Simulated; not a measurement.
Q: Each is relaxed and computed with an electronic-structure code at the r²SCAN level (PAW). Which is the only one with a gap?
A) TiNi4GeO8, F-43m (Pearson symbol cF56)
B) NiGe, Pnma (Ni on 4c, Ge on 4c)
C) GdTiGe, P4/nmm (Ti on 2a, Ge on 2c, Gd on 2c)
D) LaNiGe3, I4mm (La on 2a, Ni on 2a, Ge on 4b, Ge on 2a)

A: A, TiNi4GeO8, F-43m (Pearson symbol cF56). TiNi4GeO8: gap 2.07 eV (indirect); NiGe: metal; LaNiGe3: metal; GdTiGe: metal. The 4f shell is in the valence, and the state reached may lie above the lowest one. Spin orders computed, not proven ground states: TiNi4GeO8, F-43m (Pearson symbol cF56) ferromagnetic; GdTiGe, P4/nmm (Ti on 2a, Ge on 2c, Gd on 2c) ferrimagnetic. Standing as an ambient phase not checked: TiNi4GeO8, F-43m (Pearson symbol cF56); LaNiGe3, I4mm (La on 2a, Ni on 2a, Ge on 4b, Ge on 2a); GdTiGe, P4/nmm (Ti on 2a, Ge on 2c, Gd on 2c). Perhaps ordered models of mixed-site phases: TiNi4GeO8, F-43m (Pearson symbol cF56). All cells were relaxed under the symmetry of their starts (and spin orders); stability against distortions was not tested throughout. Rows with no word on spin ran without spin polarisation. No Hubbard U is applied. Spin–orbit coupling is left out wherever it is not named.

Potentials: the later of the program's two PAW sets.
